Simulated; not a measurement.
Input:

Input:
```yaml
crystal:
  lattice:
    - [3.8360759325, 0.0, 0.0]
    - [0.0, 13.0039117995, 0.0]
    - [0.0, 0.0, 3.8763460037]
  atoms:
    - { symbol: Ta, position: [0.0, 0.1459163136, 0.0299914016] }
    - { symbol: Ta, position: [0.0, 0.8540836864, 0.0299914016] }
    - { symbol: Ta, position: [0.5, 0.3540836864, 0.9700085984] }
    - { symbol: Ta, position: [0.5, 0.6459163136, 0.9700085984] }
    - { symbol: O, position: [0.5, 0.185125793, 0.0027111232] }
    - { symbol: O, position: [0.5, 0.814874207, 0.0027111232] }
    - { symbol: O, position: [0.0, 0.314874207, 0.9972888768] }
    - { symbol: O, position: [0.0, 0.685125793, 0.9972888768] }
    - { symbol: O, position: [0.0, 0.8507172276, 0.5094966517] }
    - { symbol: O, position: [0.0, 0.1492827724, 0.5094966517] }
    - { symbol: O, position: [0.5, 0.6492827724, 0.4905033483] }
    - { symbol: O, position: [0.5, 0.3507172276, 0.4905033483] }
    - { symbol: O, position: [0.5, 0.5, 0.9937585032] }
    - { symbol: O, position: [0.0, 0.0, 0.0062414968] }
kpoints:
  mp_grid: { grid: [7, 3, 7] }
hamiltonian:
  xc: r2scan
  pseudopotentials: { kind: paw }
scf:
  occupations: { method: gaussian, width: 0.01 }
relax:
  f_tol: 0.01
  max_steps: 60
  cell: { stress_tol: 0.015 }
output: { eigenvalues: true }
```

Output (shortened):

```
Pseudopotential: Ta, paw, valence charge 13
Pseudopotential: O, paw, valence charge 6
Functional definition: r2SCAN
Crystal: 14 atoms, lattice volume = 193.368 Å³
Basis set: ecut = 500 eV, 4869 PW (Γ), exchange–correlation on 120×384×120 points (64 copies of the dense FFT grid, shifted against one another)
Bands: 70, of which v1, the nominal top of the filled ones, is band 56 counted from 1 (55 counted from 0)
Symmetry: 8 space group operations
Space group: Pmmn (ITA 59), of the structure as read, at distance tolerance 5.8e-5 Å
k-points: 32 of 147
SCF iter   1: F=—  HF=-45480.023744 eV  |F-HF|=—  |Δ(HF+E_count)|=         —  Δρ=1.03e-2  dr2=2.34e-1  dr2_τ=9.39e-1  ethr=1.77e-3  ⟨swp⟩=6.0  Hψ=8503  notcnv=0  defer=59
preconditioner: auto → Resta (q_TF=auto, 2.491 Å⁻¹)
SCF iter   2: F=—  HF=-45480.176676 eV  |F-HF|=—  |Δ(HF+E_count)|=   1.53e-1  Δρ=5.33e-3  dr2=2.29e-2  dr2_τ=1.23e-2  ethr=2.09e-4  ⟨swp⟩=2.1  Hψ=4072  notcnv=0  defer=250
SCF iter   3: F=—  HF=-45480.178373 eV  |F-HF|=—  |Δ(HF+E_count)|=   1.70e-3  Δρ=2.26e-3  dr2=6.40e-3  dr2_τ=7.41e-4  ethr=2.04e-5  ⟨swp⟩=2.8  Hψ=3315  notcnv=0  defer=250
SCF iter   4: F=—  HF=-45480.178661 eV  |F-HF|=—  |Δ(HF+E_count)|=   2.88e-4  Δρ=4.22e-4  dr2=2.64e-4  dr2_τ=5.13e-5  ethr=5.71e-6  ⟨swp⟩=2.0  Hψ=3138  notcnv=0  defer=250
SCF iter   5: F=—  HF=-45480.178684 eV  |F-HF|=—  |Δ(HF+E_count)|=   2.28e-5  Δρ=1.53e-4  dr2=4.76e-5  dr2_τ=5.58e-6  ethr=2.36e-7  ⟨swp⟩=2.0  Hψ=3270  notcnv=0  defer=250
SCF iter   6: F=—  HF=-45480.178961 eV  |F-HF|=—  |Δ(HF+E_count)|=   2.77e-4  Δρ=5.15e-5  dr2=6.82e-6  dr2_τ=3.99e-7  ethr=4.25e-8  ⟨swp⟩=2.2  Hψ=3106  notcnv=0  defer=250
SCF iter   7: F=—  HF=-45480.178964 eV  |F-HF|=—  |Δ(HF+E_count)|=   2.48e-6  Δρ=2.22e-5  dr2=9.13e-7  dr2_τ=9.54e-8  ethr=6.09e-9  ⟨swp⟩=2.0  Hψ=3265  notcnv=0  defer=250
SCF iter   8: F=—  HF=-45480.178964 eV  |F-HF|=—  |Δ(HF+E_count)|=   2.68e-7  Δρ=1.20e-5  dr2=2.92e-7  dr2_τ=2.76e-8  ethr=8.15e-10  ⟨swp⟩=2.0  Hψ=3182  notcnv=0  defer=250
SCF iter   9: F=-45480.178964 eV  HF=-45480.178964 eV  |F-HF|=2.94e-8  |Δ(HF+E_count)|=   7.73e-8  Δρ=2.56e-6  dr2=1.75e-8  dr2_τ=1.22e-9  ethr=8.93e-11  ⟨swp⟩=11.6  Hψ=9603  notcnv=0
SCF 1 converged in 9 iterations: F = -45480.178964 eV  dr2 = 1.75e-8
relax step   1: F+E_penalty+E_count = -45480.17896397 eV  Δ(F+E_penalty+E_count) = +0.000e0 eV  max|allowed force component| = 2.720e-3 eV/Å  Δτ_max = 0.0000 Å  P = +0.001 GPa  Ω = 193.368 Å³  (9 SCF iters, dr2 threshold 1.00e-7 eV, accepted)
Crystal: 14 atoms, lattice volume = 193.368 Å³
iter 1 solved again at ethr=1.02e-9 eV; its pass at ethr=3.10e-3 eV (dr2=1.14e-6 eV) is discarded
SCF iter   1: F=—  HF=-45480.178965 eV  |F-HF|=—  |Δ(HF+E_count)|=         —  Δρ=3.92e-5  dr2=1.24e-6  dr2_τ=4.31e-5  ethr=1.02e-9  ⟨swp⟩=2.7  Hψ=8358  notcnv=0
preconditioner: auto → Resta (q_TF=auto, 2.491 Å⁻¹)
SCF iter   2: F=—  HF=-45480.178968 eV  |F-HF|=—  |Δ(HF+E_count)|=   3.46e-6  Δρ=2.14e-5  dr2=4.64e-7  dr2_τ=5.05e-8  ethr=1.02e-9  ⟨swp⟩=2.0  Hψ=3665  notcnv=0
SCF iter   3: F=—  HF=-45480.178968 eV  |F-HF|=—  |Δ(HF+E_count)|=   5.59e-8  Δρ=8.23e-6  dr2=8.92e-8  dr2_τ=2.21e-8  ethr=4.14e-10  ⟨swp⟩=2.0  Hψ=3328  notcnv=0
SCF iter   4: F=—  HF=-45480.178968 eV  |F-HF|=—  |Δ(HF+E_count)|=   1.07e-8  Δρ=2.61e-6  dr2=7.71e-9  dr2_τ=1.63e-9  ethr=7.96e-11  ⟨swp⟩=2.0  Hψ=3422  notcnv=0
SCF iter   5: F=—  HF=-45480.178968 eV  |F-HF|=—  |Δ(HF+E_count)|=   3.41e-9  Δρ=1.36e-6  dr2=2.10e-9  dr2_τ=1.86e-10  ethr=6.88e-12  ⟨swp⟩=2.0  Hψ=3059  notcnv=0
SCF iter   6: F=-45480.178968 eV  HF=-45480.178968 eV  |F-HF|=9.46e-11  |Δ(HF+E_count)|=   2.04e-9  Δρ=3.75e-7  dr2=2.15e-10  dr2_τ=1.87e-11  ethr=1.00e-12  ⟨swp⟩=5.1  Hψ=7930  notcnv=0
SCF 2 converged in 6 iterations: F = -45480.178968 eV  dr2 = 2.15e-10
relax step   2: F+E_penalty+E_count = -45480.17896827 eV  Δ(F+E_penalty+E_count) = -4.303e-6 eV  max|allowed force component| = 1.275e-3 eV/Å  Δτ_max = 0.0004 Å  P = +0.001 GPa  Ω = 193.368 Å³  energy of the carried Pulay correction = -2.565e-7 eV  (6 SCF …
Crystal: 14 atoms, lattice volume = 193.368 Å³
iter 1 solved again at ethr=4.04e-8 eV; its pass at ethr=3.10e-3 eV (dr2=4.53e-5 eV) is discarded
SCF iter   1: F=—  HF=-45480.178722 eV  |F-HF|=—  |Δ(HF+E_count)|=         —  Δρ=5.21e-7  dr2=3.92e-10  dr2_τ=1.52e-10  ethr=4.04e-8  ⟨swp⟩=4.7  Hψ=16274  notcnv=0
preconditioner: auto → Resta (q_TF=auto, 2.491 Å⁻¹)
SCF iter   2: F=—  HF=-45480.178973 eV  |F-HF|=—  |Δ(HF+E_count)|=   2.51e-4  Δρ=2.86e-7  dr2=8.43e-11  dr2_τ=6.83e-11  ethr=1.00e-12  ⟨swp⟩=4.0  Hψ=6101  notcnv=0
SCF iter   3: F=—  HF=-45480.178973 eV  |F-HF|=—  |Δ(HF+E_count)|=  5.09e-11  Δρ=1.45e-7  dr2=2.74e-11  dr2_τ=2.51e-12  ethr=1.00e-12  ⟨swp⟩=1.0  Hψ=2240  notcnv=0
SCF iter   4: F=-45480.178973 eV  HF=-45480.178973 eV  |F-HF|=2.18e-11  |Δ(HF+E_count)|=  7.28e-12  Δρ=7.36e-8  dr2=1.11e-11  dr2_τ=1.56e-12  ethr=1.00e-12  ⟨swp⟩=6.3  Hψ=9948  notcnv=0
SCF 3 converged in 4 iterations: F = -45480.178973 eV  dr2 = 1.11e-11
relax step   3: F+E_penalty+E_count = -45480.17897264 eV  Δ(F+E_penalty+E_count) = -4.361e-6 eV  max|allowed force component| = 1.276e-3 eV/Å  Δτ_max = 0.0000 Å  P = +0.001 GPa  Ω = 193.368 Å³  stress off target by 7.49e-3 GPa  SCF on the basis re-selected at …
basis re-selected at this cell: Δ(F+E_penalty+E_count) = -4.361e-6 eV, ΔP =  0.000 GPa vs the last step
the relaxation is at rest under the 8 symmetry operations that the run kept from its start: a minimum is not shown …
SCF converged after 4 iterations
Stability not checked: this state was not tested for a lower state beside it, because too few of the mixer's solves of this state at the end of the SCF gave a …
Free energy (F): -45480.178973 eV
Harris-Foulkes:  -45480.178973 eV  (|F-HF|=2.18e-11)
Internal energy: -45480.178973 eV  (E = F + TS)
E sigma→0 (E₀):  -45480.178973 eV
Fermi energy:    8.071326 eV
--- Per-component energies (eV) ---
  E_band       = -1200.501013
  E_kinetic    = 3216.152714
  E_local      = -8844.808524  (includes V_loc(G=0)·N_el)
  E_nonlocal   = 532.091886
  E_hartree    = 3287.100884
  E_xc         = -1546.472700
  E_vxc        = -1936.922687  (∫ρ·V_xc dr)
  E_paw        = -35293.880849  (= ΣΔE_a)
  E_vpaw       = -853.748653  (= ΣTr[D̂ρ^β])
  E_aug_tail   = 0.010725  (compensation charges beyond the density's cutoff)
  E_vtau       = 112.521647  (kinetic-family band-sum trace: ∫τ·v_τ [+ j·A + Jᵃ·Aᵃ] dr)
  E_ewald      = -6827.028578
  E_core_change = -3.344530  (= ΣΔE_core)
  E_smearing   =  0.000000  (= −TS)
  E_closure    = 0.000000  (closes the sum)
  Σ components = -45480.178973   (vs F -45480.178973, Δ=0.00e0)
  [band-id]    e_kinetic+e_local+e_nonlocal+2·e_hartree+e_vxc+e_vpaw+e_augmentation_tail+e_vtau = -1200.501124   (vs E_band -1200.501013, Δ=-1.11e-4)
--- Forces (eV/Å), atoms counted from 1 ---
  atom   1  Ta     0.00000000     0.00108801    -0.00106190
  atom   2  Ta     0.00000000    -0.00108801    -0.00106190
  atom   3  Ta     0.00000000    -0.00108801     0.00106190
  atom   4  Ta     0.00000000     0.00108801     0.00106190
  atom   5  O      0.00000000     0.00127553     0.00015837
  atom   6  O      0.00000000    -0.00127553     0.00015837
  atom   7  O      0.00000000    -0.00127553    -0.00015837
  atom   8  O      0.00000000     0.00127553    -0.00015837
  atom   9  O      0.00000000     0.00103667     0.00089296
  atom  10  O      0.00000000    -0.00103667     0.00089296
  atom  11  O      0.00000000    -0.00103667    -0.00089296
  atom  12  O      0.00000000     0.00103667    -0.00089296
  atom  13  O      0.00000000     0.00000000    -0.00010036
  atom  14  O      0.00000000     0.00000000     0.00010036
  max |Σ_I F_I| component: 3.25e-19 eV/Å
--- Stress (GPa, compression-positive) ---
        0.005994       0.000000       0.000000
        0.000000      -0.007492       0.000000
        0.000000       0.000000       0.003284
  P = ⅓ Tr σ = 0.0006 GPa (0.006 kbar)
--- Band table (eV; the first three rows and the last of 32) ---
  k-point 0: bands = ["-62.8077", "-62.8072", "-62.7994", "-62.7989", "-28.9125", "-28.8216", "-28.7453", "-28.7130", "-28.7095", "-28.6504", "-28.6499", "-28.6464", "-28.5565", "-28.5528", "-28.5420", "-28.5383", "-12.7903", "-12.6164", "-12.0364", …
  k-point 1: bands = ["-62.8076", "-62.8071", "-62.7992", "-62.7987", "-28.9114", "-28.8205", "-28.7444", "-28.7120", "-28.7085", "-28.6499", "-28.6490", "-28.6455", "-28.5817", "-28.5777", "-28.5667", "-28.5628", "-12.7606", "-12.5874", "-12.0273", …
  k-point 2: bands = ["-62.8073", "-62.8068", "-62.7990", "-62.7984", "-28.9089", "-28.8183", "-28.7427", "-28.7098", "-28.7063", "-28.6515", "-28.6469", "-28.6434", "-28.6373", "-28.6300", "-28.6215", "-28.6174", "-12.7100", "-12.5393", "-12.0130", …
  k-point 31: bands = ["-62.8026", "-62.8024", "-62.8007", "-62.8005", "-28.8988", "-28.8878", "-28.8576", "-28.8527", "-28.7246", "-28.7237", "-28.6739", "-28.6708", "-28.6682", "-28.6656", "-28.6620", "-28.6604", "-11.7851", "-11.7149", "-11.4162", …
--- Relaxed structure (2 steps of the walk, 2 accepted, 1 SCFs on fresh bases) ---
  F+E_penalty+E_count = -45480.17897264 eV   max|allowed force component| = 1.276e-3 eV/Å   (the final SCF, on the basis selected at the relaxed cell)
  cell:  # Å, volume = 193.3680 Å³
    - [3.8362280746821202, 0.0, 0.0]
    - [0.0, 13.003389110166964, 0.0]
    - [0.0, 0.0, 3.876356189684229]
  atoms:
    - { symbol: Ta, position: [0.0, 0.1459171539720935, 0.030030580059572116] }
    - { symbol: Ta, position: [0.0, 0.8540828460279065, 0.030030580059572116] }
    - { symbol: Ta, position: [0.49999999999999994, 0.3540828460279066, 0.9699694199404278] }
    - { symbol: Ta, position: [0.49999999999999994, 0.6459171539720936, 0.9699694199404278] }
    - { symbol: O, position: [0.49999999999999994, 0.18512412672535417, 0.0027472816475479444] }
    - { symbol: O, position: [0.49999999999999994, 0.8148758732746458, 0.0027472816475479444] }
    - { symbol: O, position: [0.0, 0.3148758732746459, 0.997252718352452] }
    - { symbol: O, position: [0.0, 0.685124126725354, 0.997252718352452] }
    - { symbol: O, position: [0.0, 0.8507472797231265, 0.5095464816856011] }
    - { symbol: O, position: [0.0, 0.14925272027687364, 0.5095464816856011] }
    - { symbol: O, position: [0.49999999999999994, 0.6492527202768736, 0.4904535183143988] }
    - { symbol: O, position: [0.49999999999999994, 0.3507472797231264, 0.4904535183143988] }
    - { symbol: O, position: [0.49999999999999994, 0.5, 0.9937319323961344] }
    - { symbol: O, position: [0.0, 0.0, 0.006268067603865459] }
```

Cost: roughly 2.5 core-minutes on shared cores.

The workflow started from a Materials Project entry (that database holds measured and hypothetical structures alike); the Crystallography Open Database copy checked does not list it. COD files the formula under space group No. 49, so this cell is another polymorph or a model. Its standing as an ambient phase is unchecked. The r²SCAN relaxation kept the symmetry of its start; its stability against distortions is not shown here. The run is not spin-polarised. Scalar-relativistic: spin–orbit coupling is off unless named, which matters more the heavier the elements.

Potentials: the later of the program's two PAW sets.

The program is a plane-wave DFT code.
